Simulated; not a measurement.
## RaHgO₂ (space group R-3m, from a cell of BaHgO2)

Level of theory: DFT, PBEsol, scalar-relativistic, no spin polarisation; plane waves to 600 eV with PAW datasets, 6×6×6 k-mesh, Gaussian smearing of 0.05 eV; PAW files: the program's generated set soft_2.

```
CELL_PARAMETERS angstrom
2.11724 1.22239 6.46668
-2.11724 1.22239 6.46668
0.00000 -2.44478 6.46668
ATOMIC_POSITIONS crystal
Ra 0.50000 0.50000 0.50000
Hg 0.00000 0.00000 0.00000
O 0.89911 0.89911 0.89911
O 0.10089 0.10089 0.10089
```

The start was a prototype's sites filled with these elements, not a measured cell.

Cell and atoms are those of this level's equilibrium.

The cell has space group R-3m (read at 0.01 Å). In it the stress is 0.00, 0.00, 0.00, 0.00, 0.00, 0.00 GPa and the largest force component 0.009 eV/Å. Each change below starts from this cell, without further relaxation. Stress is in GPa, positive in compression, in the order xx, yy, zz, yz, xz, xy; energies are counted from the cell above.

What happens when atom 3 (O) is moved by 0.08 Å along y?

The energy changes by 7.6 meV per cell, and the force on it along the shift is -0.186 eV/Å (−F/u = 2.32 eV/Å²). Stress: 0.26, -0.20, -0.04, -0.34, 0.00, 0.00. The gap on the mesh goes from 2.16 eV to 2.13 eV.
```
atom  Fx (eV/Å)      Fy      Fz
 Ra1      0.000   0.092  -0.013
 Hg2      0.000   0.123  -0.026
  O3      0.000  -0.186   0.030
  O4      0.000  -0.029   0.008
```

What stress follows from an engineering strain of -2 % in zz, atoms carried along?

0.46, 0.46, 6.37, 0.00, 0.00, 0.00 GPa; the energy changes by 38.6 meV per cell. The gap on the mesh goes from 2.16 eV to 2.36 eV.
```tsv
atom	Fx (eV/Å)	Fy	Fz
Ra1	0.000	0.000	0.000
Hg2	0.000	0.000	0.000
O3	0.000	0.000	-0.805
O4	0.000	0.000	0.805
```
The change of the stress over the strain gives a clamped-atom stiffness of about 319 GPa for this component, a secant value that lies under the elastic constant in tension and over it in compression, by several per cent for each per cent of strain.
In a harmonic crystal the energy would rise by V(½Cε² − σ₀ε), with σ₀ the stress of the unstrained cell, = 39.9 meV, close to the run's value; the rest has the sign of the anharmonic part, which a secant stiffness overstates.

Kohn–Sham gaps of semilocal functionals lie under measured ones, often by a third or more. Scalar-relativistic only: spin–orbit splittings of the heavy atoms' levels are missing.

Timing: 3 timed runs behind this (PBEsol single point; inputs of 4 atoms) took 7.2 to 15 s of wall time each, on 4 threads of Arm Neoverse V2. Launch command: `dft run input.yaml --threads 4 --pin off --max-ram 4096MiB --backend cpu --events-out ev --progress --plain --runs-dir out`. The hosts were shared, so the times are rough. The program was a development build.
